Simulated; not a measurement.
The relaxed structure here is a generated cell of InAgTe2: the first start was made by placing the elements on the sites of a structure type, and the end was not matched to a known phase here, so it may be hypothetical.

One stationary structure of InAgTe₂. All values below come from PBEsol (plane waves to 420 eV, PAW, scalar-relativistic).

```xyz
8
Lattice="4.1522 0.0000 0.0000 -2.0761 3.5959 0.0000 0.0000 0.0000 14.1456" Properties=species:S:1:pos:R:3 pbc="T T T"
In     0.0000     2.3972    10.6092
In     2.0761     1.1986     3.5364
Te     0.0000     2.3972     1.6008
Te     2.0761     1.1986     8.6736
Te     2.0761     1.1986    12.5449
Te     0.0000     2.3972     5.4720
Ag     0.0000     0.0000     0.0000
Ag     0.0000     0.0000     7.0728
```

Task: Determine the symmetry and give the standard cell with its independent sites.

Result: Space group P6₃/mmc (No. 194); a = b = 4.1522 Å, c = 14.1456 Å, α = β = 90.00°, γ = 120.00°

```csv
atom,site,symmetry,x,y,z
In,2d,-6m2,0.6667,0.3333,0.2500
Te,4f,3m.,0.3333,0.6667,0.1132
Ag,2a,-3m.,0.0000,0.0000,0.0000
```

Task: Give the shortest distances between elements (the closest pairs, up to four, under 3.6 Å).

Result: Ag–Te 2.88 Å; In–Te 3.08 Å.

* **Volume per atom**: 26.40 Å³
* **Band gap**: zero (metallic)
* **Density of states at the Fermi level**: about 0.59 states/eV/atom (0.05 eV Fermi–Dirac broadening, 13×13×4 k-mesh)

No spin polarisation in the result.

The run could not lose the symmetry of its start: the end is stationary, and may be a saddle point rather than a minimum.
